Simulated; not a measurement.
For a tunnel junction or a leaky gate film, the slowest evanescent state at the electrodes' Fermi level sets the resistance.

The reference row is α-quartz SiO2. The Fermi level is put at mid-gap. Of the planes computed for each crystal, the one with the slowest decay is listed. Wanted: the thickness for 4 decades of attenuation, and how many decades a 1.0 nm film gains over the reference.

Where the numbers come from (unnamed code with an older set of its potentials): plane, in the cell as filed, gap, decay constant k, slowest state: r²SCAN, complex band structure, on cells taken as filed or relaxed beforehand.

Whether these are the forms stable at ambient conditions was not checked: K2CO3 (C2/c, mS24); Rb2PdH4 (P4₂/mnm, tP14); Li2ZrO3 (C2/c, mS24); Na2CrO4 (Cmcm, oS28). Run without spin polarisation: Na2CrO4 (Cmcm, oS28). Spin–orbit coupling is left out unless named; no shift is given for Rb2PdH4 (P4₂/mnm, tP14), Li2ZrO3 (C2/c, mS24).

The figures follow from the printed values by these rules: decades per nm = 2k × 10 Å/ln 10 = 8.686 k; thickness = 4/(decades per nm); extra decades of a 1.0 nm film = 1.0 × (row − reference).

```tsv
crystal	plane, in the cell as filed	gap on the mesh (eV)	k at mid-gap (1/Å)	planes computed	slowest state	decades per nm	thickness (nm)	decades beyond the reference
K2CO3 (C2/c, mS24)	(010)	4.68	0.480	3	at Γ	4.169	0.96	−0.1
Rb2PdH4 (P4₂/mnm, tP14)	(001)	3.30	0.430	1	at Γ	?	?	?
Li2ZrO3 (C2/c, mS24)	(010)	4.46	0.424	3	at Γ	3.683	1.09	−0.6
α-quartz SiO2, reference	(111)	6.61	0.496	2	at Γ	4.308	0.93	0.0
Na2CrO4 (Cmcm, oS28)	(110)	3.06	0.543	2	at Γ	?	?	?
```

Task: What belongs in the gaps?

Result: 
- Rb2PdH4 (P4₂/mnm, tP14): decades per nm: 8.686 × 0.430 = 3.735; thickness: 4/3.735 = 1.07 nm; decades beyond the reference: 1.0 × (3.735 − 4.308) = −0.6.
- Na2CrO4 (Cmcm, oS28): decades per nm: 8.686 × 0.543 = 4.716; thickness: 4/4.716 = 0.85 nm; decades beyond the reference: 1.0 × (4.716 − 4.308) = 0.4.

In order of decades per nm, highest first: Na2CrO4 (Cmcm, oS28) (4.716 ± 0.28), α-quartz SiO2 (4.308 ± 0.26) ≈ K2CO3 (C2/c, mS24) (4.169 ± 0.25), Rb2PdH4 (P4₂/mnm, tP14) (3.735 ± 0.22) ≈ Li2ZrO3 (C2/c, mS24) (3.683 ± 0.22). The ± follows from allowances picked for this note (decay constant k 6 %), carried to first order and added in quadrature; ≈ joins neighbours closer than their two ± added in quadrature. At the edge of that rule, so that a last digit could turn the call: α-quartz SiO2 and Na2CrO4 (Cmcm, oS28). 1 of the 4 others clearly beat the reference on this figure.

The gaps are the functional's own, as a rule smaller than measured ones, and k shrinks with them; planes not computed could decay more slowly; interface matching and symmetry filtering by the electrodes are not included. Where several phases of a formula are at hand, those over 0.1 eV/atom above the lowest were not drawn (by r²SCAN where it compared them, else by the largest value; a layered or molecular lowest phase counts only with a dispersion term); other phases could lie lower still. Crystals of Pb, Bi, Tl or Hg, those whose gap spin–orbit coupling moves by over 0.3 eV, and those of Te, I or Sb with no such test at hand were not drawn. Values belong to the structures named, which need not be the stable ones; other polymorphs differ. Rows were sampled with a lean to familiar crystals, related or not, whatever their agreement with measurement; tables with many equal figures were not kept. Limits of the draw: gap over 1 eV, no layered crystals, primitive or conventional cells alone; no unfamiliar magnets, and cubic perovskites only if shown or known to be stable. As a rule kept out of such tables: 4f compounds, open-shell compounds run without a Hubbard term, cells found unstable in the tests at hand, cells close to a higher symmetry, and runs set to a pressure or over 12 % in volume from the crystal's fullest run.
